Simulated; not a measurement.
Property card for WN₃

WN₃:
```
WN3
1.0
    3.98141     0.00000     0.00000
    0.00000     3.98141     0.00000
    0.00000     0.00000     3.98141
W N
1 3
Cartesian
  0.00000   0.00000   0.00000
  0.00000   1.99070   0.00000
  1.99070   0.00000   0.00000
  0.00000   0.00000   1.99070
```
The run is spin-polarised; directions of the spins, atom by atom: ↓ ↑ ↑ ↑.

Space group Pm-3m (No. 221), ReO3 type; conventional cell a = 3.981 Å, b = 3.981 Å, c = 3.981 Å, α = 90.00°, β = 90.00°, γ = 90.00°.

Method: the unnamed program at the r²SCAN level (PAW). Structure relaxed to zero pressure with the same functional. Other levels are named where they apply.

Cell and energy:

- Volume per atom = 15.78 Å³
- Density = 5.94 g/cm³
- Formation energy from the elements (no fitted shifts) = 0.86 eV/atom

Electronic structure:

Electronic character: metallic (no gap)
Density of states at the Fermi level: 0.11 states/eV per atom (mean over ±0.08 eV)

Magnetism:

Magnetic order: ferrimagnetic
Net moment: 0.75 μB per atom

Mechanics:

* **Bulk modulus (Birch–Murnaghan fit)**: 176 GPa
* **Pressure derivative B′**: 4.4

Charges:

* **Bader charges**: W +2.64, N -0.88 e

The start of the workflow was typed in or built on a structure type; neither database checked (COD, Materials Project) lists it. Its standing as an ambient phase is unchecked. The cell was relaxed with r²SCAN under the cubic symmetry of its start; whether a distortion lowers the energy is not shown. Spin order of the final state: ferrimagnetic, chosen from 5 collinear starts compared on coarse meshes (ties went to the first, and starts can fall back to one state), not a proven ground state. Its formation energy is positive at this level, so the cell may be metastable or incomplete. Other orbital occupations within this spin state were not tried. No Hubbard U is applied. The references are the lowest solids computed at this level, not always the standard phases (solids in place of the gases). Spin–orbit coupling is left out wherever it is not named.

Potentials: the earlier of the program's two PAW sets. The files were generated under PBE; for other functionals the program regenerates the frozen cores, and for LDA and PBEsol the local potential too.
